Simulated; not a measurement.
The relaxed structure here is a generated cell of ZrN: the first start was made by a random draw of sites in a space group, and the end was not matched to a known phase here, so it may be hypothetical. Known forms of ZrN include space group No. 225.

A relaxed structure of ZrN. The numbers are results of PBEsol (plane waves to 420 eV, PAW, scalar-relativistic), not measurements.

```cif
data_N2Zr2
_chemical_formula_sum 'N2 Zr2'
_space_group_name_H-M_alt 'P 1'
_space_group_IT_number 1
_cell_length_a 4.11458
_cell_length_b 4.11458
_cell_length_c 4.11458
_cell_angle_alpha 60.000
_cell_angle_beta 60.000
_cell_angle_gamma 60.000
loop_
_space_group_symop_operation_xyz
  'x, y, z'
loop_
_atom_site_label
_atom_site_type_symbol
_atom_site_fract_x
_atom_site_fract_y
_atom_site_fract_z
_atom_site_occupancy
N1 N 0.75000 0.75000 0.75000 1
N2 N 0.50000 0.50000 0.50000 1
Zr1 Zr 0.25000 0.25000 0.25000 1
Zr2 Zr 0.00000 0.00000 0.00000 1
```

Problem. Find the space group and the Wyckoff positions (tolerance 0.01 Å).

Solution. Space group Fd-3m, origin choice 1 (No. 227); a = b = c = 5.819 Å, α = β = γ = 90.00°

```
atom  site  symmetry       x       y       z
----  ----  --------  ------  ------  ------
N       8a      -43m  0.0000  0.0000  0.0000
Zr      8b      -43m  0.5000  0.5000  0.5000
```

This is the AFLOW prototype AB_cF16_227_a_b (B32, as in NaTl).

Problem. Give the shortest distances between elements (the closest pairs, up to four, under 3.6 Å).

Solution. N–N 2.52 Å; N–Zr 2.52 Å; Zr–Zr 2.52 Å.

* **Volume per atom**: 12.31 Å³
* **Density**: 7.10 g/cm³
* **Band gap**: no gap (metallic)
* **Density of states at the Fermi level**: about 0.66 states/eV/atom (0.05 eV Fermi–Dirac broadening, 14×14×14 k-mesh)

No spin polarisation in the result.

The run could not lose the symmetry of its start, so the end can be a saddle point.

All atoms sit on sites fixed by symmetry, so only the cell could relax.
